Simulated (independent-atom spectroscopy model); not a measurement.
Calculated thin-foil intensities (RBEB ionisation, xraylib yields and rates) for an ideal detector. Only a fixed set of main lines is modelled (Kα, Kβ; from Sc Lℓ, Lη, Lα, Lβ1-4,6,15, Lγ1-3; from Gd Mα and Mβ, which are rough), and Siegbahn partners within 80 eV are merged at their weighted mean. Lines under 0.5 % are left out. Conditions: 120 keV beam, spectrum up to 10 keV.

Task: Which composition gives this spectrum?

```
energy (keV)  relative intensity
       1.348               100.0
       1.388                35.4
       3.045                 1.9
       3.272                0.63
       3.443                51.7
       3.663                21.8
       3.734                 9.1
       3.905                 6.1
       4.132                 2.6
       4.376                 1.8
       5.943                 3.5
       6.716                80.9
       6.790                0.92
       7.471                 6.7
       7.526                35.5
       7.635                0.81
       7.653                 9.3
       7.910                13.7
       8.757                 6.2
       9.072                 3.9
```

In this model the signal per atom, relative to the largest, is 1.00 for the peak at 1.348, 0.862 for the peak at 3.443.

A. HoSn₂
B. Ho₅Sn₃
C. Ho₃Sn₇
D. HoSn₃

Result: B. Assignments: 1.348 Ho Mα1,2, 1.388 Ho Mβ, 3.045 Sn Lℓ, 3.272 Sn Lη, 3.443 Sn Lα1,2, 3.663 Sn Lβ1, 3.734 Sn Lβ3,4, 3.905 Sn Lβ2,15, 4.132 Sn Lγ1, 4.376 Sn Lγ2,3, 5.943 Ho Lℓ, 6.716 Ho Lα1,2, 6.790 Ho Lη, 7.471 Ho Lβ4, 7.526 Ho Lβ1, 7.635 Ho Lβ6, 7.653 Ho Lβ3, 7.910 Ho Lβ2,15, 8.757 Ho Lγ1, 9.072 Ho Lγ2,3. Intensity over signal per atom gives Ho 100.0/1.00 ≈ 100, Sn 51.7/0.862 ≈ 60, in the ratio 5 : 3.
